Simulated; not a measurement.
NbCuN2:
```
CELL_PARAMETERS angstrom
      1.57249     0.90788     5.78161
     -1.57249     0.90788     5.78161
      0.00000    -1.81575     5.78161
ATOMIC_POSITIONS crystal
  Nb 0.50000 0.50000 0.50000
  Cu 0.00000 0.00000 0.00000
  N  0.10574 0.10574 0.10574
  N  0.89426 0.89426 0.89426
```

Relaxed with r²SCAN. Special points in fractions of this cell's reciprocal vectors: Γ (0.000, 0.000, 0.000); T (0.500, 0.500, 0.500); H2 (0.817, 0.183, 0.500); H0 (0.500, -0.183, 0.183); L (0.500, 0.000, 0.000); S0 (0.342, -0.342, 0.000); S2 (0.658, 0.000, 0.342); F (0.500, 0.000, 0.500).

List the band energies nearest the valence-band maximum at these points for r²SCAN in a plane-wave PAW code.

In eV from the valence-band maximum; about four levels below and three above (degenerate sets whole), none deeper than 8.9 eV; points with the same levels are listed once.

| k | below | above |
|---|---|---|
| Γ | -1.90 -1.90 -1.10 -1.10 | 0.89 0.89 1.57 |
| T | -2.04 -2.04 0.00 0.00 | 0.84 0.84 3.04 |
| H2 | -1.90 -1.56 -0.96 -0.57 | 1.22 2.81 3.01 |
| L | -1.57 -0.96 -0.56 -0.32 | 0.45 2.74 3.02 |
| S0 | -1.92 -1.59 -0.90 -0.57 | 1.20 2.88 3.01 |
| F | -2.01 -1.71 -1.56 -0.83 | 1.23 2.74 3.01 |

Space group R-3m. The start of the workflow was typed in or built on a structure type; neither database checked (COD, Materials Project) lists it. Its standing as an ambient phase is unchecked. The r²SCAN relaxation kept the symmetry of its start; its stability against distortions is not shown here. The workflow began spin-polarised and lost its moments. Spin–orbit coupling is left out wherever it is not named.

Potentials: the earlier of the program's two PAW sets. The files were generated under PBE; for other functionals the program regenerates the frozen cores, and for LDA and PBEsol the local potential too.
